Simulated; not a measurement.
## Does relaxation matter for the field gradients of Bi₂Te₂Pb₆S₇?

Start: an entry of the Crystallography Open Database (COD; perhaps a calculated or model structure).

Space group R-3m:H (No. 166); a = 4.2417, c = 92.2762 Å, γ = 120.00°.

| site | Wyckoff | site symmetry | x | y | z |
| --- | --- | --- | --- | --- | --- |
| Bi | 6c | 3m | 0.0000 | 0.0000 | 0.0359 |
| Te | 6c | 3m | 0.0000 | 0.0000 | 0.6832 |
| Pb5 | 6c | 3m | 0.0000 | 0.0000 | 0.7402 |
| Pb7 | 6c | 3m | 0.0000 | 0.0000 | 0.4442 |
| Pb9 | 6c | 3m | 0.0000 | 0.0000 | 0.1481 |
| S11 | 6c | 3m | 0.0000 | 0.0000 | 0.3884 |
| S13 | 6c | 3m | 0.0000 | 0.0000 | 0.0922 |
| S15 | 6c | 3m | 0.0000 | 0.0000 | 0.7962 |
| S17 | 3b | -3m | 0.0000 | 0.0000 | 0.5000 |

One atom of each set is listed; the run and its k-mesh use a cell of 17 atoms with edges of 30.86, 30.86, 30.86 Å.

The numbers come from a DFT calculation (PBE, plane waves and PAW, scalar-relativistic, 420 eV cutoff, Γ-centred 8×8×8 k-points, Fermi–Dirac smearing 0.02 eV).

The largest force at the start is 0.055 eV/Å. Relaxing the ions at fixed cell moves them by 0.013 Å at most (atom 1, Bi) and 0.007 Å rms.

```tsv
site	moved (Å)	first shell before	first shell after	V_zz before (10²¹ V/m²)	η before
Bi	0.013	3 S at 3.02 Å, 3 Te at 3.04 Å	3 S at 3.02 Å, 3 Te at 3.04 Å	-0.45	0.00
Te	0.006	3 Bi at 3.04 Å	3 Bi at 3.04 Å	1.33	0.00
Pb5	0.006	6 S at 2.99 Å	6 S at 2.98–2.99 Å	0.31	0.00
Pb7	0.001	6 S at 2.99 Å	6 S at 2.99 Å	0.17	0.00
Pb9	0.003	6 S at 2.99 Å	6 S at 2.99 Å	0.21	0.00
S11	0.009	3 Pb at 2.99 Å, 3 Bi at 3.02 Å	3 Pb at 2.98 Å, 3 Bi at 3.02 Å	0.36	0.00
S13	0.004	6 Pb at 2.99 Å	6 Pb at 2.99 Å	-0.079	0.00
S15	0.003	6 Pb at 2.99 Å	6 Pb at 2.99 Å	-0.15	0.00
S17	0.000	6 Pb at 2.99 Å	6 Pb at 2.99 Å	-0.21	0.00
```

Task: What are V_zz and η after the relaxation?

Result: 

| site | V_zz after | η after | change of V_zz |
| --- | --- | --- | --- |
| Bi | -0.51 | 0.00 | -0.06 |
| Te | 1.61 | 0.00 | +0.28 |
| Pb5 | 0.35 | 0.00 | +0.04 |
| Pb7 | 0.23 | 0.00 | +0.06 |
| Pb9 | 0.19 | 0.00 | -0.02 |
| S11 | 0.31 | 0.00 | -0.05 |
| S13 | -0.13 | 0.00 | -0.05 |
| S15 | -0.16 | 0.00 | -0.01 |
| S17 | -0.16 | 0.00 | +0.05 |

The largest change of V_zz is on Te, from 1.33 to 1.61. In per cent, |V_zz| changes by +22 on Te (all sites that start above 0.5).

Spin–orbit coupling is left out, which by the program's warning shifts gradients at and beside heavy atoms such as Bi and Pb by some per cent, and by up to a factor of two. With a gap of 0.4 eV on this mesh, small gradients can still move by 0.1 × 10²¹ V/m² or more as the k-mesh gets denser.

Of two timed runs behind this (inputs of 17 atoms), the shorter needed 5.4 min of wall time and the longer 11 min, on 2 threads of Arm Neoverse N1. Launch command: `dft run input.yaml --threads 2 --pin off --max-ram 5120MiB --backend cpu --events-out ev --progress --plain --runs-dir out`. The hosts were shared, and the program was a development build.
